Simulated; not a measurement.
BeS (wurtzite, space group No. 186) under volume change, DFT-PBEsol with PAW potentials, shape and atoms relaxed at each volume.

```csv
V (Å³/atom),E − E(relaxed) (meV/atom),P (GPa),gap on the k-mesh (eV)
12.900,40.3,10.92,3.04
13.325,17.0,6.74,3.18
13.750,4.1,3.13,3.31
14.176,0.0,0.00,3.44
14.601,3.7,-2.71,3.54
15.026,14.0,-5.05,3.65
15.451,30.2,-7.09,3.74
```

Problem. What does a third-order Birch–Murnaghan fit give for V₀, B₀ and B′?

Solution. V₀ = 14.18 Å³/atom, B₀ = 96.9 GPa, B′ = 3.8.

Problem. How does the gap respond to pressure near equilibrium?

Solution. dE_g/d ln V ≈ 3.8 eV, so dE_g/dP = −(dE_g/d ln V)/B₀ ≈ -40 meV/GPa (for the gap sampled on this mesh).

Space group P6_3mc (wurtzite). The start of the workflow was typed in or built on a structure type; neither database checked (COD, Materials Project) lists it. COD files the formula under space group No. 216, so this cell is another polymorph or a model. Whether it is the stable phase at ambient conditions was not checked. The PBEsol relaxation kept the symmetry of its start; phonons on a q-mesh show no instability.

Potentials: the later of the program's two PAW sets.
